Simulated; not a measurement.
Input file for the program:

Input:
```yaml
crystal:
  lattice:
    - [0.0, 2.9391834606, 2.9391834606]
    - [2.9391834606, 0.0, 2.9391834606]
    - [2.9391834606, 2.9391834606, 0.0]
  atoms:
    - { symbol: Ce, position: [0.0, 0.0, 0.0], spin: 0.64 }
    - { symbol: As, position: [0.5, 0.5, 0.5], spin: -0.04 }
kpoints:
  mp_grid: { grid: [12, 12, 12] }
basis: { xc_grid: 2 }
hamiltonian:
  xc: pbesol
  pseudopotentials: { kind: paw }
magnetization: { spin_polarized: true }
scf:
  occupations: { method: gaussian, width: 0.05 }
checkpoint: { read: metal.run }
output: { bader: true, populations: true }
```

Output (shortened):

```
Ce: projections on atomic orbitals take those of the free atom [Kr 4d10] 4f1 5s2 5p6 5d1 6s2, of charge +0.00 (hamiltonian.pseudopotentials.projection_atoms) …
Pseudopotential: Ce, paw, valence charge 12
Pseudopotential: As, paw, valence charge 15
Functional definition: PBEsol
Crystal: 2 atoms, lattice volume = 50.782 Å³
Basis set: ecut = 420 eV, 965 PW (Γ), exchange–correlation on 60×60×60 points (8 copies of the dense FFT grid, shifted against one another)
Bands: 18, of which v1, the nominal top of the filled ones, is band 14 counted from 1 (13 counted from 0)
Symmetry: 48 space group operations
Space group: Fm-3m (ITA 225), of the structure as read, at distance tolerance 3.7e-5 Å
k-points: 72 of 1728
Stability of the state it starts from, as read at its close in the collinear treatment …
Starting moments: Σ|m| = 0.68 μB on 2 of 2 sites; this step starts from the density that it was given
iter 1 solved again at ethr=4.45e-9 eV; its pass at ethr=3.10e-3 eV (dr2=1.20e-6 eV) is discarded
SCF iter   1: F=—  HF=-11300.586744 eV  |F-HF|=—  |Δ(HF+E_count)|=         —  Δρ=9.71e-8 (↑9.71e-8 ↓7.27e-8)  dr2=2.89e-12  dr2_m=8.53e-13  M=0.605 μB ∫|m|=0.653 μB  β_m=0.30  ethr=4.45e-9  ⟨swp⟩=4.0  Hψ=21375  notcnv=0
preconditioner: auto → Kerker (q_TF=auto, 2.456 Å⁻¹)
spin=Collinear: Kerker preconditioning applied to the charge; magnetization (m = ρ↑ − ρ↓) channel mixes plain (no charge-response kernel on spin).
SCF iter   2: F=-11300.586744 eV  HF=-11300.586744 eV  |F-HF|=5.46e-12  |Δ(HF+E_count)|=  5.46e-11  Δρ=2.13e-8 (↑1.77e-8 ↓2.13e-8)  dr2=2.83e-13  dr2_m=7.07e-15  M=0.605 μB ∫|m|=0.653 μB  ethr=1.00e-12  ⟨swp⟩=4.3  Hψ=8318  notcnv=0
SCF 1, on 18 bands, converged in 2 iterations: F = -11300.586744 eV; the run's SCF on all bands comes behind
The result of the SCF on 18 bands, without forces or a stress, told ahead of the SCF on all bands, whose result is the run's:
SCF converged after 2 iterations
Magnetization: 0.6047 μB (13.8024 up, 13.1976 down)
Absolute magnetization: 0.6518 μB (∫|ρ↑−ρ↓|, with the PAW one-centre terms)
Spin contamination: 0.0049 ħ² per cell (⟨S²⟩ above its minimum at these occupations)
Per-site moments (μB) at R_I (Å): [(0.5315967724670984, 1.2124131774975), (-0.022874877972699825, 1.2124131774975)]
Free energy (F): -11300.586744 eV
Harris-Foulkes:  -11300.586744 eV  (|F-HF|=5.46e-12)
Internal energy: -11300.581645 eV  (E = F + TS)
E sigma→0 (E₀):  -11300.584194 eV
Entropy (-TS):   -0.005099 eV (-2.550 meV/atom)
Fermi energy:    12.402252 eV
--- Per-component energies (eV) ---
  E_band       = -218.326999
  E_kinetic    = 479.260910
  E_local      = -2141.894758  (includes V_loc(G=0)·N_el)
  E_nonlocal   = -713.569042
  E_hartree    = 1110.520283
  E_xc         = -303.156618
  E_vxc        = -329.897244  (∫ρ·V_xc dr)
  E_paw        = -7180.307872  (= ΣΔE_a)
  E_vpaw       = 266.732551  (= ΣTr[D̂ρ^β])
  E_aug_tail   = 0.000007  (compensation charges beyond the density's cutoff)
  E_ewald      = -2552.627280
  E_core_change = 1.192724  (= ΣΔE_core)
  E_smearing   = -0.005099  (= −TS)
  E_closure    = 0.000000  (closes the sum)
  Σ components = -11300.586744   (vs F -11300.586744, Δ=0.00e0)
  [band-id]    e_kinetic+e_local+e_nonlocal+2·e_hartree+e_vxc+e_vpaw+e_augmentation_tail = -218.327008   (vs E_band -218.326999, Δ=-8.78e-6)
--- Band table (eV; the first three rows and the last of 144) ---
  k-point 0 ↑: bands = ["-22.3073", "-22.3073", "-22.2908", "-22.2908", "-22.2908", "-22.2134", "-4.7831", "-4.7831", "-4.7831", "1.5708", "11.3767", "11.3767", "11.3767", "12.3510", "12.8222", "12.8222", "12.8222", "13.3106"]
  k-point 1 ↑: bands = ["-22.3073", "-22.3073", "-22.2908", "-22.2907", "-22.2907", "-22.2100", "-4.8408", "-4.7857", "-4.7857", "1.6787", "11.1390", "11.2561", "11.2561", "12.3277", "12.7704", "12.7704", "12.8228", "13.0956"]
  k-point 2 ↑: bands = ["-22.3074", "-22.3074", "-22.2907", "-22.2906", "-22.2906", "-22.2007", "-4.9913", "-4.7928", "-4.7928", "1.9737", "10.4858", "10.9298", "10.9298", "12.2887", "12.6901", "12.6901", "12.8245", "12.8584"]
  k-point 71 ↓: bands = ["-22.3487", "-22.3122", "-22.2946", "-22.2946", "-22.2938", "-21.8458", "-4.9491", "-4.9491", "-4.8486", "2.4716", "9.8443", "10.6118", "10.6118", "12.7344", "12.7344", "12.9542", "12.9542", "13.0400"]
Crystal: 2 atoms, lattice volume = 50.782 Å³
Bands: 24, of which v1, the nominal top of the filled ones, is band 14 counted from 1 (13 counted from 0)
iter 1 solved again at ethr=5.67e-9 eV; its pass at ethr=3.10e-3 eV (dr2=1.53e-6 eV) is discarded
SCF iter   1: F=—  HF=-11300.586744 eV  |F-HF|=—  |Δ(HF+E_count)|=         —  Δρ=7.51e-8 (↑7.51e-8 ↓6.72e-8)  dr2=5.35e-12  dr2_m=4.91e-14  M=0.605 μB ∫|m|=0.653 μB  β_m=0.30  ethr=5.67e-9  ⟨swp⟩=3.9  Hψ=26491  notcnv=0
preconditioner: auto → Kerker (q_TF=auto, 2.456 Å⁻¹)
spin=Collinear: Kerker preconditioning applied to the charge; magnetization (m = ρ↑ − ρ↓) channel mixes plain (no charge-response kernel on spin).
SCF iter   2: F=-11300.586744 eV  HF=-11300.586744 eV  |F-HF|=1.82e-12  |Δ(HF+E_count)|=   2.94e-9  Δρ=7.68e-8 (↑7.68e-8 ↓3.85e-8)  dr2=3.20e-12  dr2_m=3.24e-13  M=0.605 μB ∫|m|=0.653 μB  ethr=1.00e-12  ⟨swp⟩=6.0  Hψ=11907  notcnv=0
SCF 2 converged in 2 iterations: F = -11300.586744 eV  dr2 = 3.20e-12
SCF converged after 4 iterations (2 of them on 18 bands)
Magnetization: 0.6047 μB (13.8024 up, 13.1976 down)
Absolute magnetization: 0.6518 μB (∫|ρ↑−ρ↓|, with the PAW one-centre terms)
Spin contamination: 0.0049 ħ² per cell (⟨S²⟩ above its minimum at these occupations)
Per-site moments (μB) at R_I (Å): [(0.5315963686804313, 1.2124131774975), (-0.022874868561171335, 1.2124131774975)]
Free energy (F): -11300.586744 eV
Harris-Foulkes:  -11300.586744 eV  (|F-HF|=1.82e-12)
Internal energy: -11300.581645 eV  (E = F + TS)
E sigma→0 (E₀):  -11300.584194 eV
Entropy (-TS):   -0.005099 eV (-2.550 meV/atom)
Fermi energy:    12.402253 eV
--- Per-component energies (eV) ---
  E_band       = -218.326980
  E_kinetic    = 479.260911
  E_local      = -2141.894715  (includes V_loc(G=0)·N_el)
  E_nonlocal   = -713.569071
  E_hartree    = 1110.520268
  E_xc         = -303.156622
  E_vxc        = -329.897249  (∫ρ·V_xc dr)
  E_paw        = -7180.307866  (= ΣΔE_a)
  E_vpaw       = 266.732572  (= ΣTr[D̂ρ^β])
  E_aug_tail   = 0.000007  (compensation charges beyond the density's cutoff)
  E_ewald      = -2552.627280
  E_core_change = 1.192724  (= ΣΔE_core)
  E_smearing   = -0.005099  (= −TS)
  E_closure    =  0.000000  (closes the sum)
  Σ components = -11300.586744   (vs F -11300.586744, Δ=0.00e0)
  [band-id]    e_kinetic+e_local+e_nonlocal+2·e_hartree+e_vxc+e_vpaw+e_augmentation_tail = -218.327009   (vs E_band -218.326980, Δ=-2.92e-5)
--- Band table (eV; the first three rows and the last of 144) ---
  k-point 0 ↑: bands = ["-22.3073", "-22.3073", "-22.2908", "-22.2908", "-22.2908", "-22.2134", "-4.7831", "-4.7831", "-4.7831", "1.5708", "11.3767", "11.3767", "11.3767", "12.3510", "12.8222", "12.8222", "12.8222", "13.3106", "13.3106", "13.3106", "14.2455", …
  k-point 1 ↑: bands = ["-22.3073", "-22.3073", "-22.2908", "-22.2907", "-22.2907", "-22.2100", "-4.8408", "-4.7857", "-4.7857", "1.6787", "11.1390", "11.2561", "11.2561", "12.3277", "12.7704", "12.7704", "12.8228", "13.0956", "13.2948", "13.2948", "13.7457", …
  k-point 2 ↑: bands = ["-22.3074", "-22.3074", "-22.2907", "-22.2906", "-22.2906", "-22.2007", "-4.9913", "-4.7928", "-4.7928", "1.9737", "10.4858", "10.9298", "10.9298", "12.2887", "12.6901", "12.6901", "12.8245", "12.8584", "12.9990", "12.9990", "14.0151", …
  k-point 71 ↓: bands = ["-22.3487", "-22.3122", "-22.2946", "-22.2946", "-22.2938", "-21.8458", "-4.9491", "-4.9491", "-4.8486", "2.4716", "9.8443", "10.6118", "10.6118", "12.7344", "12.7344", "12.9542", "12.9542", "13.0400", "13.1581", "13.1645", "15.4257", …
--- Löwdin populations: 2 sites ---
  site symbol       q [e]    m [muB]
     0     Ce     11.8053     0.6424
     1     As     15.1648    -0.0439
  spilling = 0.001105 (of n_electrons = 27.000000)
--- Bader charges: 2 sites ---
  site symbol  charge [e]  shift [e]    m [muB]
     0     Ce      1.4318     0.0000     0.5803
     1     As     -1.4318     0.0000     0.0244
  shift: an alarm, by how much a part of what the PAW files miss would move the charge. Where it is large, compare
  with a run on PAW files of another source; a small one proves nothing
  estimated error of the sums over rays = 5.4e-4 e
```

Cost: roughly 22 core-seconds on shared cores.

The workflow started from an entry of the Crystallography Open Database (COD). Whether it is the stable phase at ambient conditions was not checked. The cell was relaxed with PBEsol under the symmetry of its start; its stability against distortions is not shown here. The final state is ferromagnetic, chosen from 3 collinear starts compared on coarse meshes (ties went to the first, and starts can fall back to one state), not a proven ground state. The 4f shell is in the valence, and the state reached may lie above the lowest one. No Hubbard U is applied. Spin–orbit coupling is left out wherever it is not named.

Potentials: the later of the program's two PAW sets.

The program is a plane-wave DFT code.
